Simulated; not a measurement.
HfN (rock salt), relaxed and computed with several functionals (plane waves, PAW).

```json
[
 {"functional": "LDA", "a (Å)": "4.468", "ΔH_f (eV/atom)": "-2.07", "B₀ by P(V) fit (GPa)": "301"},
 {"functional": "r²SCAN", "a (Å)": "4.526", "ΔH_f (eV/atom)": "-1.87", "B₀ by P(V) fit (GPa)": "282"},
 {"functional": "PBEsol", "a (Å)": "4.502", "ΔH_f (eV/atom)": "-1.87", "B₀ by P(V) fit (GPa)": "284"},
 {"functional": "PBE", "a (Å)": "?", "ΔH_f (eV/atom)": "?", "B₀ by P(V) fit (GPa)": "?"}
]
```

### Question
What belongs in the gaps?

### Answer

- PBE, a (Å): 4.548
- PBE, ΔH_f (eV/atom): -1.65
- PBE, B₀ by P(V) fit (GPa): 263

All cells were relaxed under the symmetry of their starts (and spin orders); stability against distortions was not tested throughout. Rows with no word on spin ran without spin polarisation. Spin–orbit coupling is left out wherever it is not named.

Potentials: the earlier of the program's two PAW sets. The files were generated under PBE; for other functionals the program regenerates the frozen cores, and for LDA and PBEsol the local potential too.

The program is a plane-wave DFT code.

Formation energies count from the lowest solids of the elements computed at the same level, not from gases.
